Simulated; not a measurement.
ZrN (rock salt)

```
CELL_PARAMETERS angstrom
      0.00000     2.29307     2.29307
      2.29307     0.00000     2.29307
      2.29307     2.29307     0.00000
ATOMIC_POSITIONS crystal
  N  0.00000 0.00000 0.00000
  Zr 0.50000 0.50000 0.50000
```

The volume is varied about the relaxed value V₀ at fixed cell shape. Symmetry pins the atoms to their sites.

These are r2SCAN (plane waves to 500 eV, PAW, scalar-relativistic) values and carry that method's errors. k mesh 18×18×18 (Γ-centred), Fermi-Dirac smearing 0.05 eV. E stands for the smeared free energy. Stress and pressure are positive under compression. ZrN is run without spin polarisation. ZrN was relaxed with its symmetry unable to fall. The zero of ΔE is the relaxed starting cell. The last digit holds for this mesh only.

```json
[
 {"V (Å³/atom)": "10.852", "ΔE (meV/atom)": "118.7"},
 {"V (Å³/atom)": "11.153", "ΔE (meV/atom)": "63.7"},
 {"V (Å³/atom)": "11.454", "ΔE (meV/atom)": "27.0"},
 {"V (Å³/atom)": "11.756", "ΔE (meV/atom)": "6.5"},
 {"V (Å³/atom)": "12.057", "ΔE (meV/atom)": "0.0"},
 {"V (Å³/atom)": "12.359", "ΔE (meV/atom)": "5.9"},
 {"V (Å³/atom)": "12.660", "ΔE (meV/atom)": "withheld"},
 {"V (Å³/atom)": "12.962", "ΔE (meV/atom)": "48.9"},
 {"V (Å³/atom)": "13.263", "ΔE (meV/atom)": "83.5"}
]
```

Q: Fit a third-order Birch-Murnaghan form (E₀, V₀, B₀, B₀′ free) to the given rows and predict ΔE at V = 12.660.

A: Least squares on the 8 given rows: ΔE = E₀ + (9V₀B₀/16)·y²·[2 + (B₀′ − 4)y], y = (V₀/V)^(2/3) − 1, with V₀ = 12.058 Å³/atom, B₀ = 262.4 GPa (160.2 GPa = 1 eV/Å³; the term in eV is multiplied by 1000), B₀′ = 4.26, E₀ = -0.01 meV/atom; root-mean-square residual 0.06 meV/atom. At 12.660 the fit gives 22.6 meV/atom; the calculation gives 22.7 meV/atom, so the interpolation is off by -0.1 (-0.4 %). For the pressure the fit gives -11.5 GPa against the computed -11.5 GPa.

(A scan under strain: stresses follow from slopes of the energy per volume, elastic moduli from its curvatures.)
